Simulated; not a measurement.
CdTe (rock salt)

```cif
data_Cd4Te4
_chemical_formula_sum 'Cd4 Te4'
_space_group_name_H-M_alt 'Fm-3m'
_space_group_IT_number 225
_space_group_name_Hall '-F 4 2 3'
_cell_length_a 5.99907
_cell_length_b 5.99907
_cell_length_c 5.99907
_cell_angle_alpha 90.000
_cell_angle_beta 90.000
_cell_angle_gamma 90.000
loop_
_atom_site_label
_atom_site_type_symbol
_atom_site_symmetry_multiplicity
_atom_site_Wyckoff_symbol
_atom_site_fract_x
_atom_site_fract_y
_atom_site_fract_z
_atom_site_occupancy
Cd1 Cd 4 a 0.00000 0.00000 0.00000 1
Te1 Te 4 b 0.50000 0.50000 0.50000 1
```
(The calculation used a cell of 2 atoms; values per cell refer to that cell.)

The cubic crystal is stretched along [001] and shrunk across it; the ratio is the stretch along the axis over the stretch across it, 1 for the crystal above. The volume and, as far as symmetry lets them, the atoms relax at each ratio.

All values below come from PBEsol (plane waves to 420 eV, PAW, scalar-relativistic). Meshes differ from point to point; differences under 0.01 eV/atom mean nothing. k meshes: 13×13×13, 14×14×14, 15×15×15. CdTe was relaxed with its symmetry unable to fall. Spin-orbit coupling is left out, though Te is heavy. This is one of several known forms of CdTe; the measured ambient cells at hand have space group No. 216.

```tsv
c/a of the cube	V (Å³/atom)
0.660	…
0.694	36.56
0.707	35.57
0.729	34.06
0.763	32.03
0.797	30.45
0.831	29.21
0.866	28.29
0.900	27.66
0.934	27.26
0.969	27.04
1.000	26.99
1.003	26.99
1.037	27.06
1.071	27.24
1.106	27.52
1.140	27.88
```

Problem. Some entries are withheld; supply them.

Solution. 
- 0.660, V (Å³/atom): 39.63

(Under strain, the slope of the energy per volume gives the stress and its curvature an elastic modulus.)
